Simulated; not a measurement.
**Question.** Name crystals whose computed values (LDA in a plane-wave PAW code) fall in these windows: highest Γ mode, no LO–TO term (cm⁻¹) 400 to 510; ε∞ (mean of the tensor's diagonal) 9.3 to 14; Θ_D (K, from the elastic constants) 280 to 370.

**Answer.** 

```json
[
 {"crystal": "WS2, P6_3/mmc (W on 2c, S on 4f)", "highest Γ mode, no LO–TO term (cm⁻¹)": "441", "ε∞": "11.6", "Θ_D (K)": "312"},
 {"crystal": "MoS2, P6_3/mmc (Mo on 2b, S on 4f)", "highest Γ mode, no LO–TO term (cm⁻¹)": "477", "ε∞": "12.6", "Θ_D (K)": "329"}
]
```
Others may fit too. In these layered crystals ε∞ is strongly anisotropic: 14.1 in the plane and 6.8 along c in WS2, 15.4 and 7.1 in MoS2.

Not the usual ambient phase: MoS2, P6_3/mmc (Mo on 2b, S on 4f). Weakly bound layers, chains or molecules computed without a dispersion correction, so cells and soft constants are ill determined: WS2, P6_3/mmc (W on 2c, S on 4f); MoS2, P6_3/mmc (Mo on 2b, S on 4f). All cells were relaxed under the symmetry of their starts (and spin orders); stability against distortions was not tested throughout. Named crystals with no word on spin ran without spin polarisation. Spin–orbit coupling is left out wherever it is not named.

Potentials: the earlier of the program's two PAW sets. The files were generated under PBE; for other functionals the program regenerates the frozen cores, and for LDA and PBEsol the local potential too.
